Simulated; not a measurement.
hypothetical HgI2 (2H-MoS2 type, space group P6_3/mmc)

```
CELL_PARAMETERS angstrom
      4.07090     0.00000     0.00000
     -2.03545     3.52550     0.00000
      0.00000     0.00000    13.56086
ATOMIC_POSITIONS crystal
  Hg 0.33333 0.66667 0.25000
  Hg 0.66667 0.33333 0.75000
  I  0.33333 0.66667 0.61115
  I  0.66667 0.33333 0.11115
  I  0.66667 0.33333 0.38885
  I  0.33333 0.66667 0.88885
```

The slice is a (0001) plane (indices of the conventional cell) through the point (0.667, 0.333, 0.750) (fractional), spanned by u = [110] and v = [1 -1 0] in vectors of this cell: u (4.07 Å) and v (7.05 Å, at 90° to u). It covers one period; positions are fractions (u, v).

Method: PBEsol-D3(BJ) (plane waves to 420 eV, PAW, scalar-relativistic). k mesh 13×13×4. These are valence fields of a PAW run, semicore shells included where kept as valence: close to a nucleus they are smooth pseudo fields. At this level the bands of HgI2 touch or barely overlap. HgI2 was placed on the 2H-MoS2 prototype; in this space group it isn't among the measured cells at hand, so it is a hypothetical phase, unless it forms under other conditions; the measured ambient cells at hand have space group No. 36 or 137. HgI2 was relaxed with its symmetry unable to fall. Spin-orbit coupling is left out, though Hg and I are heavy.

### Question
Sketch the electron localisation function (ELF) on this plane as a map.

### Answer
| v \ u | 0.00 | 0.14 | 0.29 | 0.43 | 0.57 | 0.71 | 0.86 |
|---|---|---|---|---|---|---|---|
| 0.88 | 0.40 | 0.32 | 0.20 | 0.03 | 0.03 | 0.20 | 0.32 |
| 0.75 | 0.10 | 0.08 | 0.06 | 0.07 | 0.07 | 0.06 | 0.08 |
| 0.62 | 0.07 | 0.11 | 0.22 | 0.40 | 0.40 | 0.22 | 0.11 |
| 0.50 | 0.06 | 0.17 | 0.42 | x | x | 0.42 | 0.17 |
| 0.38 | 0.02 | 0.10 | 0.26 | 0.38 | 0.38 | 0.26 | 0.10 |
| 0.25 | 0.08 | 0.06 | 0.07 | 0.09 | 0.09 | 0.07 | 0.06 |
| 0.12 | 0.42 | 0.31 | 0.15 | 0.08 | 0.08 | 0.15 | 0.31 |
| 0.00 | x | 0.51 | 0.27 | 0.08 | 0.08 | 0.27 | 0.51 |

Values: electron localisation function (ELF). Points within 0.5 Å of a nucleus are blanked (x), as the pseudised field means little there.
